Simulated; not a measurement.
The relaxed structure here is a generated cell of BaF2: the first start was made by placing the elements on the sites of a structure type, and the end was not matched to a known phase here, so it may be hypothetical. Known forms of BaF2 include space group No. 225.

One starting cell of BaF₂ (a generated trial cell of BaF2 in the AFLOW prototype A2B_tP6_129_ac_c (C38, as in Cu2Sb)) was relaxed twice with the program (plane waves, PAW, scalar-relativistic): with PBEsol at 420 eV and with PBE at 420 eV. The PBEsol result:

BaF₂ is modelled in the tetragonal space group P4/nmm, origin choice 1 (No. 129), Pearson symbol tP6. Lattice parameters: a = b = 3.980 Å, c = 6.685 Å, α = β = γ = 90.00°. F1 on 2a sees 4 Ba at 2.568 Å (tetrahedral). F2 on 2c is coordinated by 1 Ba at 2.619 Å and 4 Ba at 2.931 Å. Ba on 2c is coordinated by 5 F at 2.568–2.619 Å and 4 F at 2.931 Å. (Neighbours: up to the widest gap in distance over summed covalent radii, below 1.35, at either atom; cation-cation and far metal-metal contacts left out.)

```
quantity                          PBEsol     PBE
--------------------------------  ------  ------
space group                       P4/nmm  P4/nmm
volume (Å³/atom)                   17.65     [?]
a (Å)                              3.980     [?]
c (Å)                              6.685     [?]
gap (eV, no spin-orbit coupling)    6.38     [?]
```

Problem. Fill in the PBE column.

Solution. 
- volume (Å³/atom), PBE: 18.81
- a (Å), PBE: 4.086
- c (Å), PBE: 6.762
- gap (eV, no spin-orbit coupling), PBE: 6.51

Both levels end in the same structure; PBE's volume is 6.6 % larger; its gap is 0.13 eV larger. Neither column is exact.

No spin polarisation in the result.

The run could not lose the symmetry of its start, so the end can be a saddle point.

The program is a code for electronic structure.
